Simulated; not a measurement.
Input:

Input:
```yaml
crystal:
  lattice:
    - [0.0, 1.7768959787, 1.7768959787]
    - [1.7768959787, 0.0, 1.7768959787]
    - [1.7768959787, 1.7768959787, 0.0]
  atoms:
    - { symbol: C, position: [0.0, 0.0, 0.0] }
    - { symbol: C, position: [0.25, 0.25, 0.25] }
kpoints:
  mp_grid: { grid: [13, 13, 13] }
basis: { xc_grid: 2 }
hamiltonian:
  xc: pbesol
  pseudopotentials: { kind: paw }
scf:
  occupations: { method: gaussian, width: 0.01 }
relax:
  f_tol: 0.01
  max_steps: 60
  cell: { stress_tol: 0.03 }
output: { eigenvalues: true }
```

Output (shortened):

```
Pseudopotential: C, paw, valence charge 4
Functional definition: PBEsol
Crystal: 2 atoms, lattice volume = 11.221 Å³
Basis set: ecut = 420 eV, 229 PW (Γ), exchange–correlation on 36×36×36 points (8 copies of the dense FFT grid, shifted against one another)
Bands: 8, of which v1, the nominal top of the filled ones, is band 4 counted from 1 (3 counted from 0)
Symmetry: 48 space group operations
Space group: Fd-3m (ITA 227), of the structure as read, at distance tolerance 2.2e-5 Å
k-points: 84 of 2197
SCF iter   1: F=—  HF=-493.336760 eV  |F-HF|=—  |Δ(HF+E_count)|=         —  Δρ=5.72e-3  dr2=2.96e-3  ethr=1.77e-3  ⟨swp⟩=5.4  Hψ=4473  notcnv=0
preconditioner: auto → none
SCF iter   2: F=—  HF=-493.335982 eV  |F-HF|=—  |Δ(HF+E_count)|=   7.78e-4  Δρ=2.28e-3  dr2=4.69e-4  ethr=3.70e-5  ⟨swp⟩=2.1  Hψ=1697  notcnv=0
SCF iter   3: F=—  HF=-493.335889 eV  |F-HF|=—  |Δ(HF+E_count)|=   9.28e-5  Δρ=2.13e-4  dr2=2.52e-6  ethr=5.87e-6  ⟨swp⟩=3.0  Hψ=1344  notcnv=0
SCF iter   4: F=—  HF=-493.335891 eV  |F-HF|=—  |Δ(HF+E_count)|=   1.60e-6  Δρ=3.46e-5  dr2=8.47e-8  ethr=3.15e-8  ⟨swp⟩=2.0  Hψ=1008  notcnv=0
iter 5 did not close the SCF: its close was put off for the readings that it lacked (scf_convergence_deferred on its scf_iter line)
SCF iter   5: F=-493.335891 eV  HF=-493.335891 eV  |F-HF|=1.96e-10  |Δ(HF+E_count)|=   3.31e-8  Δρ=3.67e-6  dr2=6.15e-10  ethr=1.06e-9  ⟨swp⟩=2.1  Hψ=1016  notcnv=0
SCF iter   6: F=-493.335891 eV  HF=-493.335891 eV  |F-HF|=1.14e-13  |Δ(HF+E_count)|=  1.36e-10  Δρ=3.81e-8  dr2=2.87e-14  ethr=7.68e-12  ⟨swp⟩=1.0  Hψ=2043  notcnv=0
SCF 1 converged in 6 iterations: F = -493.335891 eV  dr2 = 2.87e-14
relax step   1: F+E_penalty+E_count = -493.33589074 eV  Δ(F+E_penalty+E_count) = +0.000e0 eV  max|allowed force component| = 4.626e-17 eV/Å  Δτ_max = 0.0000 Å  P = +0.005 GPa  Ω = 11.221 Å³  (6 SCF iters, dr2 threshold 1.00e-7 eV, accepted)
Crystal: 2 atoms, lattice volume = 11.221 Å³
iter 1 solved again at ethr=2.03e-8 eV; its pass at ethr=3.10e-3 eV (dr2=1.62e-6 eV) is discarded
SCF iter   1: F=—  HF=-493.335891 eV  |F-HF|=—  |Δ(HF+E_count)|=         —  Δρ=1.14e-7  dr2=4.71e-13  ethr=2.03e-8  ⟨swp⟩=3.3  Hψ=6598  notcnv=0
preconditioner: auto → none
SCF iter   2: F=—  HF=-493.335891 eV  |F-HF|=—  |Δ(HF+E_count)|=   8.69e-8  Δρ=4.74e-8  dr2=1.11e-13  ethr=1.00e-12  ⟨swp⟩=2.4  Hψ=1024  notcnv=0
iter 3 did not close the SCF: its close was put off for the readings that it lacked (scf_convergence_deferred on its scf_iter line)
SCF iter   3: F=-493.335891 eV  HF=-493.335891 eV  |F-HF|=5.68e-14  |Δ(HF+E_count)|=  2.27e-13  Δρ=3.10e-8  dr2=4.34e-14  ethr=1.00e-12  ⟨swp⟩=1.0  Hψ=672  notcnv=0
iter 4 did not close the SCF: its close was put off for the readings that it lacked (scf_convergence_deferred on its scf_iter line)
SCF iter   4: F=-493.335891 eV  HF=-493.335891 eV  |F-HF|=1.14e-13  |Δ(HF+E_count)|=  1.71e-13  Δρ=4.87e-9  dr2=8.58e-16  ethr=1.00e-12  ⟨swp⟩=1.0  Hψ=672  notcnv=0
iter 5 did not close the SCF: its close was put off for the readings that it lacked (scf_convergence_deferred on its scf_iter line)
SCF iter   5: F=-493.335891 eV  HF=-493.335891 eV  |F-HF|=1.14e-13  |Δ(HF+E_count)|=    0.00e0  Δρ=3.37e-9  dr2=5.04e-16  ethr=1.00e-12  ⟨swp⟩=1.0  Hψ=672  notcnv=0
iter 6 did not close the SCF: its close was put off for the readings that it lacked (scf_convergence_deferred on its scf_iter line)
SCF iter   6: F=-493.335891 eV  HF=-493.335891 eV  |F-HF|=2.27e-13  |Δ(HF+E_count)|=  1.71e-13  Δρ=4.73e-10  dr2=9.28e-18  ethr=1.00e-12  ⟨swp⟩=1.0  Hψ=672  notcnv=0
SCF iter   7: F=-493.335891 eV  HF=-493.335891 eV  |F-HF|=5.68e-14  |Δ(HF+E_count)|=  1.14e-13  Δρ=5.70e-10  dr2=1.46e-17  ethr=1.00e-12  ⟨swp⟩=1.0  Hψ=1684  notcnv=0
SCF 2 converged in 7 iterations: F = -493.335891 eV  dr2 = 1.46e-17
relax step   2: F+E_penalty+E_count = -493.33589074 eV  Δ(F+E_penalty+E_count) = +1.137e-13 eV  max|allowed force component| = 1.850e-17 eV/Å  Δτ_max = 0.0000 Å  P = +0.005 GPa  Ω = 11.221 Å³  stress off target by 5.18e-3 GPa  SCF on the basis re-selected at …
basis re-selected at this cell: Δ(F+E_penalty+E_count) = +1.137e-13 eV, ΔP = +0.000 GPa vs the last step
the relaxation is at rest under the 48 symmetry operations that the run kept from its start: a minimum is not shown …
SCF converged after 7 iterations
Stability not checked: this state was not tested for a lower state beside it, because too few of the mixer's solves of this state at the end of the SCF gave a …
Free energy (F): -493.335891 eV
Harris-Foulkes:  -493.335891 eV  (|F-HF|=5.68e-14)
Internal energy: -493.335891 eV  (E = F + TS)
E sigma→0 (E₀):  -493.335891 eV
Fermi energy:    15.508516 eV
--- Per-component energies (eV) ---
  E_band       = 35.321028
  E_kinetic    = 184.676664
  E_local      = -120.848313  (includes V_loc(G=0)·N_el)
  E_nonlocal   = 53.509489
  E_hartree    = 26.157820
  E_xc         = -96.919298
  E_vxc        = -120.694878  (∫ρ·V_xc dr)
  E_paw        = -190.725330  (= ΣΔE_a)
  E_vpaw       = -13.637591  (= ΣTr[D̂ρ^β])
  E_aug_tail   = 0.000017  (compensation charges beyond the density's cutoff)
  E_ewald      = -349.229141
  E_core_change = 0.042201  (= ΣΔE_core)
  E_smearing   =  0.000000  (= −TS)
  E_closure    =  0.000000  (closes the sum)
  Σ components = -493.335891   (vs F -493.335891, Δ=0.00e0)
  [band-id]    e_kinetic+e_local+e_nonlocal+2·e_hartree+e_vxc+e_vpaw+e_augmentation_tail = 35.321028   (vs E_band 35.321028, Δ=2.68e-8)
--- Forces (eV/Å), atoms counted from 1 ---
  atom   1  C      0.00000000     0.00000000     0.00000000
  atom   2  C      0.00000000     0.00000000     0.00000000
  max |Σ_I F_I| component: 1.11e-16 eV/Å
--- Stress (GPa, compression-positive) ---
        0.005176       0.000000       0.000000
        0.000000       0.005176       0.000000
        0.000000       0.000000       0.005176
  P = ⅓ Tr σ = 0.0052 GPa (0.052 kbar)
--- Band table (eV; the first three rows and the last of 84) ---
  k-point 0: bands = ["-8.1813", "13.4872", "13.4872", "13.4872", "19.0576", "19.0576", "19.0576", "27.0480"]
  k-point 1: bands = ["-8.0158", "12.4036", "13.2021", "13.2021", "19.4299", "19.4299", "19.7016", "27.1742"]
  k-point 2: bands = ["-7.5210", "10.1069", "12.5617", "12.5617", "20.2690", "20.2690", "20.7514", "27.5381"]
  k-point 83: bands = ["0.6501", "2.1140", "4.6524", "5.6481", "23.5548", "23.7083", "25.6869", "26.9519"]
--- Relaxed structure (1 steps of the walk, 1 accepted, 1 SCFs on fresh bases) ---
  F+E_penalty+E_count = -493.33589074 eV   max|allowed force component| = 1.850e-17 eV/Å   (the final SCF, on the basis selected at the relaxed cell)
  cell:  # Å, volume = 11.2206 Å³
    - [0.0, 1.7768959787, 1.7768959787]
    - [1.7768959787, 0.0, 1.7768959787]
    - [1.7768959787, 1.7768959787, 0.0]
  atoms:
    - { symbol: C, position: [0.0, 0.0, 0.0] }
    - { symbol: C, position: [0.25, 0.25, 0.25] }
```

Cost: very roughly 1.8 core-seconds on shared cores.

The PBEsol relaxation kept the symmetry of its start.

Potentials: the later of the program's two PAW sets.

The program is a plane-wave DFT code.
